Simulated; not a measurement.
**PH₆NO₄: O-17 NMR of the central transition**

Cell: a Materials Project structure (computed, not necessarily an observed phase).

Space group P2_12_12_1 (No. 19); a = 7.1684, b = 7.9445, c = 8.5683 Å.

| site | Wyckoff | site symmetry | x | y | z |
| --- | --- | --- | --- | --- | --- |
| H1 | 4a | 1 | 0.0605 | 0.4389 | 0.8462 |
| H5 | 4a | 1 | 0.3191 | 0.3483 | 0.5078 |
| H9 | 4a | 1 | 0.6549 | 0.2326 | 0.9366 |
| H13 | 4a | 1 | 0.5284 | 0.1990 | 0.7738 |
| H14 | 4a | 1 | 0.2333 | 0.6948 | 0.7344 |
| H17 | 4a | 1 | 0.6595 | 0.3820 | 0.7955 |
| P | 4a | 1 | 0.1527 | 0.2170 | 0.6942 |
| N | 4a | 1 | 0.3477 | 0.7521 | 0.6829 |
| O33 | 4a | 1 | 0.7082 | 0.1348 | 0.4215 |
| O34 | 4a | 1 | 0.4759 | 0.3716 | 0.3665 |
| O41 | 4a | 1 | 0.9028 | 0.8135 | 0.6491 |
| O42 | 4a | 1 | 0.8149 | 0.3996 | 0.2727 |

One atom of each set is listed.

Level of theory: DFT, r2SCAN, plane waves and PAW, scalar-relativistic, 500 eV cutoff, Γ-centred 4×3×3 k-points, Fermi–Dirac smearing 0.02 eV.

O-17 has I = 5/2 and Q = -25.58 mb (Pyykkö 2018); at 11.7 T its Larmor frequency is ν₀ = 67.6 MHz. Only the quadrupole interaction is simulated: positions count from each site's isotropic chemical shift, and J coupling is left out, as are shift anisotropy and dipolar coupling, which fast spinning averages.

Question: Give C_Q, η, the quadrupolar product P_Q = |C_Q|(1 + η²/3)^½, the second-order isotropic shift and the breadth of the pattern (fast magic-angle spinning) for each O site.

Answer: 

| site | first shell | C_Q (MHz) | η | P_Q (MHz) | δ_QIS (ppm) | breadth (kHz) |
| --- | --- | --- | --- | --- | --- | --- |
| O33 | 1 H at 1.01 Å, 1 P at 1.59 Å, angle 118° | -7.89 | 0.72 | 8.54 | -95.9 | 14.9 |
| O34 | 1 P at 1.54 Å; also 3 H at 1.54–1.95 Å | -5.66 | 0.27 | 5.73 | -43.2 | 6.67 |
| O41 | 1 H at 1.03 Å, 1 P at 1.60 Å, angle 120°; also 1 H at 1.90 Å | -7.42 | 0.80 | 8.18 | -87.9 | 13.5 |
| O42 | 1 P at 1.51 Å; also 2 H at 1.76 Å | -5.37 | 0.14 | 5.38 | -38.1 | 5.73 |

δ_QIS = −(ν_Q²/30ν₀²)[I(I+1) − 3/4](1 + η²/3) × 10⁶ ppm with ν_Q = 3|C_Q|/[2I(2I−1)]; it falls as 1/B₀² in ppm, and the breadth as 1/B₀ in kHz.

The broadest static pattern spans 48 kHz. The table holds for spinning faster than that; slower spinning leaves sidebands.

At O34 and O42 V_zz points along its bond to P (within 2°) in each case. 

The largest force is 0.8 eV/Å, so the atoms aren't at the calculated equilibrium and relaxing them would move these values.

Timing: the run behind this (48 atoms in its input) took 4.7 min (wall time) on one thread of Arm Neoverse V1. Command: `dft run input.yaml --threads 1 --pin off --max-ram 2560MiB --backend cpu --events-out ev --progress --plain --runs-dir out`. The host was shared with other jobs. The program was a development build.
